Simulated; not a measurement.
The relaxed structure here is a generated cell of MgB2: the first start was made by placing the elements on the sites of a structure type, and the end was not matched to a known phase here, so it may be hypothetical. Known forms of MgB2 include space group No. 191.

The end point of a relaxation of MgB₂. Space group P4₂/mnm (No. 136). Level of theory: PBE (plane waves to 420 eV, PAW, scalar-relativistic).

```cif
data_B4Mg2
_chemical_formula_sum 'Mg2 B4'
_space_group_name_H-M_alt 'P 1'
_space_group_IT_number 1
_cell_length_a 4.33320
_cell_length_b 4.33320
_cell_length_c 4.72261
_cell_angle_alpha 90.000
_cell_angle_beta 90.000
_cell_angle_gamma 90.000
loop_
_space_group_symop_operation_xyz
  'x, y, z'
loop_
_atom_site_label
_atom_site_type_symbol
_atom_site_fract_x
_atom_site_fract_y
_atom_site_fract_z
_atom_site_occupancy
Mg1 Mg 0.00000 0.00000 0.00000 1
Mg2 Mg 0.50000 0.50000 0.50000 1
B1 B 0.37140 0.37140 0.00000 1
B2 B 0.87140 0.12860 0.50000 1
B3 B 0.12860 0.87140 0.50000 1
B4 B 0.62860 0.62860 0.00000 1
```

| Quantity | Result |
|---|---|
| Volume per atom | 14.78 Å³ |
| Band gap | zero (metallic) |
| Density of states at the Fermi level | about 0.64 states/eV/atom (0.05 eV Fermi–Dirac broadening, 11×11×10 k-mesh) |
| Shortest distances | B–B 1.58 Å; B–Mg 2.28 Å |
| k-mesh | 11×11×10 |

Band energies at high-symmetry points (eV from the Fermi level; labels of this space group; no spin-orbit coupling), from −5 eV up to 3.7 eV:

```tsv
point	energies
Γ	-3.24 -2.65 -2.65 -1.79 -1.18 0.45 0.53 1.01 1.01 3.69 3.69
X	-3.48 -3.48 -1.81 -1.81 -1.53 -1.53 0.87 0.87 3.38 3.38
M	-4.71 -4.71 -1.30 -1.30 -0.83 -0.83 -0.37 -0.37 2.29 2.29
Z	-3.34 -3.34 -2.13 -2.13 -0.29 -0.29 0.87 0.87 1.92 1.92
R	-4.94 -4.94 -1.10 -1.10 -0.69 -0.69 0.35 0.35 2.19 2.19
A	-3.83 -3.83 -3.23 -3.23 -2.70 -2.70 1.07 1.07
```

No spin polarisation in the result.

The run could not lose the symmetry of its start: the end is stationary, and may be a saddle point rather than a minimum.
